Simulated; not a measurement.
MoGe2N4:
```
CELL_PARAMETERS angstrom
      2.99256     0.00000     0.00000
     -1.49628     2.59164     0.00000
      0.00000     0.00000    41.00000
ATOMIC_POSITIONS crystal
  N  0.33333 0.66667 0.41083
  Ge 0.66667 0.33333 0.42533
  N  0.66667 0.33333 0.47049
  Mo 0.00000 0.00000 0.50000
  N  0.66667 0.33333 0.52951
  Ge 0.66667 0.33333 0.57467
  N  0.33333 0.66667 0.58917
```
Free-standing layer in the xy plane with vacuum along z and no interaction between images.

Relaxed with r²SCAN+D4. Special points in fractions of this cell's reciprocal vectors: Γ (0.000, 0.000, 0.000); M (0.500, 0.000, 0.000); K (0.333, 0.333, 0.000).

Q: List the band energies nearest the valence-band maximum at these points for the unnamed program at the r²SCAN+D4 level (PAW).

A: In eV from the valence-band maximum; about four levels below and three above (degenerate sets whole), none deeper than 8.9 eV; points with the same levels are listed once.

| k | below | above |
|---|---|---|
| Γ | -2.86 -2.86 -2.09 -0.01 | 2.56 2.66 2.92 2.92 |
| M | -3.08 -2.43 -2.19 -1.09 | 2.65 2.66 2.74 |
| K | -3.04 -2.86 -2.60 -0.70 | 1.10 3.52 4.30 |

Space group P-6m2 (MA2Z4 (prismatic core, outer Z over the empty site)-type). The layer was typed in or built on a layer type; whether it exists free-standing was not checked. Symmetry was held in the r²SCAN+D4 relaxation; whether a distortion lowers the energy is not shown. No spin polarisation was allowed. Spin–orbit coupling is left out wherever it is not named.

Potentials: the later of the program's two PAW sets.
